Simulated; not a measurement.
Input:

CaTiO₃:
```yaml
crystal:
  lattice:
    - [3.88216, 0.00000, 0.00000]
    - [0.00000, 3.88216, 0.00000]
    - [0.00000, 0.00000, 3.88216]
  atoms:
    - { symbol: Ca, position: [0.00000, 0.00000, 0.00000] }
    - { symbol: Ti, position: [0.50000, 0.50000, 0.50000] }
    - { symbol: O, position: [0.00000, 0.50000, 0.50000] }
    - { symbol: O, position: [0.50000, 0.50000, 0.00000] }
    - { symbol: O, position: [0.50000, 0.00000, 0.50000] }
```

This is the PBE-relaxed structure.

Task: All from the unnamed program at the PBE level (PAW), unless another level is named. Give the Hill bulk and shear moduli.

Result: 176 and 104 GPa.

Task: And the elastic constants (relaxed ions, GPa)?

Result: C11 = 332, C12 = 97.9, C44 = 95.8.

Space group Pm-3m (cubic perovskite). The cell is a constructed one: a structure type filled with these elements; the Crystallography Open Database files this formula in space group No. 221, but the cells were not matched. Whether it is the stable phase at ambient conditions was not checked. Symmetry was held in the PBE relaxation. At this level the phase is dynamically unstable (imaginary phonons). The run is not spin-polarised.

Potentials: the later of the program's two PAW sets.
